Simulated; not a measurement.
ScF$_{3}$:
```cif
data_F18Sc6
_chemical_formula_sum 'Sc6 F18'
_space_group_name_H-M_alt 'R-3c :H'
_space_group_IT_number 167
_space_group_name_Hall '-R 3 2"c'
_cell_length_a 5.68682
_cell_length_b 5.68682
_cell_length_c 13.92945
_cell_angle_alpha 90.000
_cell_angle_beta 90.000
_cell_angle_gamma 120.000
loop_
_atom_site_label
_atom_site_type_symbol
_atom_site_symmetry_multiplicity
_atom_site_Wyckoff_symbol
_atom_site_fract_x
_atom_site_fract_y
_atom_site_fract_z
_atom_site_occupancy
Sc1 Sc 6 b 0.00000 0.00000 0.00000 1
F1 F 18 e 0.49893 0.49893 0.25000 1
```
(The calculation used a cell of 8 atoms; values per cell refer to that cell.)

Relaxed with PBEsol. PBEsol (plane waves, PAW) gives a gap of 6.26 eV.

### Question
What gap does HSE06 give on the same cell (PAW)?

### Answer
8.84 eV, 2.58 eV more. The hybrid was solved on a coarser mesh and at special points; its gap is the smallest among all of these.

| k | v1 PBEsol | c1 PBEsol | v1 HSE06 | c1 HSE06 |
|---|---|---|---|---|
| Γ | 0.00 | 6.26 | 0.00 | 8.84 |
| T | -0.30 | 7.06 | … | … |
| L | -0.30 | 7.07 | … | … |
| F | 0.00 | 6.30 | … | … |
| S0 | -0.12 | 6.55 | -0.12 | 9.15 |
| H0 | -0.25 | 6.74 | … | … |

### Question
Top valence (v1) and lowest conduction level (c1) in eV from each method's valence maximum (which need not be a listed point): supply the withheld HSE06 values.

### Answer

- L, v1 HSE06: -0.31
- L, c1 HSE06: 9.68
- T, v1 HSE06: -0.31
- T, c1 HSE06: 9.68
- F, v1 HSE06: 0.00
- F, c1 HSE06: 8.89
- H0, v1 HSE06: -0.26
- H0, c1 HSE06: 9.34

Cost on shared cores: the PBEsol run (SCF on a 6×6×6 mesh, then bands and DOS) about 50 core-seconds (a rough figure), the HSE06 run (SCF on 4×4×4, then a few points) around 2.6 core-minutes (rough); the tasks are unlike.

The first step of the workflow began from a Materials Project structure, measured or hypothetical; the Crystallography Open Database files this formula in space group No. 221, but the cells were not matched. Its standing as an ambient phase is unchecked. The cell lies within 0.08 Å of space group Pm-3m (ReO3 type), so the lower symmetry may be a remainder of the relaxation. The PBEsol relaxation kept the symmetry of its start; whether a distortion lowers the energy is not shown. The run is not spin-polarised.

Potentials: the earlier of the program's two PAW sets. The files were generated under PBE; for other functionals the program regenerates the frozen cores, and for LDA and PBEsol the local potential too.
